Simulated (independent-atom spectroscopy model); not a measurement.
Simulated for a thin foil from relativistic binary-encounter-Bethe cross sections with tabulated yields, Coster-Kronig feeding and branching; no absorption or detector response. Only a fixed set of main lines is modelled (Kα, Kβ; from Sc Lℓ, Lη, Lα, Lβ1-4,6,15, Lγ1-3; from Gd Mα and Mβ, which are rough), and Siegbahn partners within 80 eV are merged at their weighted mean. Lines under 0.5 % are left out. Conditions: 80 keV beam, spectrum up to 20 keV.

Question: Which composition gives this spectrum?

```
energy (keV)  relative intensity
       0.743                 3.6
       0.760                0.91
       0.851                48.0
       0.868                13.2
       0.940                 2.5
       0.957                 5.2
       0.984                 2.1
       1.098               100.0
       1.125                45.5
       1.193                 5.6
       4.121                 1.7
       4.529                0.52
       4.649                42.8
       5.042                18.8
       5.062                 2.9
       5.143                 4.4
       5.384                 7.0
       5.792                 3.1
       6.069                 1.7
       7.472                42.4
       8.265                 5.7
       9.243                73.5
      10.263                10.3
```

In this model the signal per atom, relative to the largest, is 0.960 for the peak at 0.851, 1.00 for the peak at 1.098, 0.857 for the peak at 4.649.

A. LaGaNi
B. La₂Ga₁₂Ni
C. La₃Ga₂Ni₂
D. LaGa₂Ni

Answer: D. Assignments: 0.743 Ni Lℓ, 0.760 Ni Lη, 0.851 Ni Lα1,2, 0.868 Ni Lβ1, 0.940 Ni Lβ3,4, 0.957 Ga Lℓ, 0.984 Ga Lη, 1.098 Ga Lα1,2, 1.125 Ga Lβ1, 1.193 Ga Lβ3,4, 4.121 La Lℓ, 4.529 La Lη, 4.649 La Lα1,2, 5.042 La Lβ1, 5.062 La Lβ4, 5.143 La Lβ3, 5.384 La Lβ2,15, 5.792 La Lγ1, 6.069 La Lγ2,3, 7.472 Ni Kα1,2, 8.265 Ni Kβ1,3, 9.243 Ga Kα1,2, 10.263 Ga Kβ1,3. Intensity over signal per atom gives Ni 48.0/0.960 ≈ 50, Ga 100.0/1.00 ≈ 100, La 42.8/0.857 ≈ 50, in the ratio 1 : 2 : 1.
